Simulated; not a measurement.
# Ge started on a Sn site and an I vacancy, 9.24 Å apart on the ideal sites in cubic perovskite CsSnI3, 39 atoms, charge +1

All numbers come from an electronic-structure code (PAW, plane waves, no spin–orbit coupling) at the single k point (¼, ¼, ¼) without its symmetry partners. The atoms were relaxed with PBEsol in a fixed cell; other functionals are single points on those atoms unless said otherwise. The valence top and gap of the host come from its small cell on a dense mesh, with the band extrema sought between the mesh points, lined up by the mean potential, PBEsol gap 0.15 eV, HSE06 gap 0.52 eV. The charge correction uses an assumed dielectric constant of 30.

Relaxed structure:

```xyz
39
Lattice="12.3145 0.0000 0.0000 0.0000 12.3145 0.0000 0.0000 0.0000 12.3145" Properties=species:S:1:pos:R:3 pbc="T T T"
Cs    0.2564    0.2664    0.0498
Cs    0.1585    0.1425    6.1283
Cs    0.2621    5.9164    0.0385
Cs    0.1845    5.9975    6.1087
Cs    5.9044    0.2495    0.0461
Cs    6.0307    0.1462    6.1450
Cs    5.9164    5.9009    0.0300
Cs    6.0200    5.9949    6.1352
Ge    3.1002    3.0660    3.0989
Sn    3.0813    3.0772    9.2169
Sn    3.0895    9.2267    3.0641
Sn    3.0757    9.2358    9.2360
Sn    9.2540    3.0764    3.0710
Sn    9.2395    3.0820    9.2424
Sn    9.2450    9.2327    3.1906
Sn    9.2324    9.2363    9.1203
I     3.0877    3.0864    0.0729
I     3.0737    3.0720    6.0702
I     3.0746    9.2385    0.0061
I     3.0834    9.2452    6.1561
I     9.2283    3.0692    0.0054
I     9.2380    3.0860    6.1554
I     9.2197    9.2262    6.1497
I     0.0794    3.0952    3.0846
I     0.0069    3.0791    9.2353
I    12.2988    9.2332    2.9622
I    12.2898    9.2317    9.3219
I     6.0687    3.0705    3.0763
I     6.1502    3.0737    9.2270
I     6.1815    9.2520    2.9742
I     6.1774    9.2369    9.3579
I     3.0860    0.0955    3.0901
I     3.0767    0.0069    9.2379
I     3.0842    6.0836    3.0798
I     3.0806    6.1505    9.2297
I     9.2482   12.2997    2.9673
I     9.2308   12.2892    9.3125
I     9.2341    6.1816    2.9775
I     9.2262    6.1758    9.3653
```

Chemical potentials μ are those of reference phases of the elements at zero temperature by the same functional (the usual solids, diamond for C, grey Sn, and the molecules H2, N2, O2, F2, Cl2, Br2 and S8).

| functional | E(defect) − E(host) − Σ nμ + q·E_VBM (eV) | monopole (eV) | alignment (eV) | formation energy at E_F = VBM (eV) | moment (μB) | wall time, shared host |
| --- | --- | --- | --- | --- | --- | --- |
| PBEsol | 2.73 | 0.06 | -0.24 | 2.55 | 0 (no spin) | 9.3 s on NVIDIA GB300 (relaxation) |

(1) Estimate the formation energy and moment that HSE06 gives on these atoms.

(2) How does the monopole term follow by hand for this cubic cell?

HSE06 one-electron levels near the gap (the ten most localised at most), from the host's valence top, not corrected for the charge's images:

```
level (eV)  spin  filling  atoms sharing it  element of the atom with most weight
      0.63  both     0.00               4.3                                    Sn
```

All elements are taken at their own reference at once; growth conditions shift these energies, within the limits that competing phases set.

The ideal cubic host may itself distort, and that gain is in these energies.

One k point and a cell of this size can leave errors of several tenths of an eV in such numbers.

Results:

(1) 2.64 eV at E_F = VBM (2.82 eV before the monopole term 0.06 eV and the alignment -0.24 eV), moment 0 (no spin).

(2) q²·α·e²/(4πε₀)/(2εL) with the Madelung constant α = 2.837 and e²/4πε₀ = 14.40 eV·Å: 1 × 2.837 × 14.40 / (2 × 30 × 12.314) = 0.06 eV.
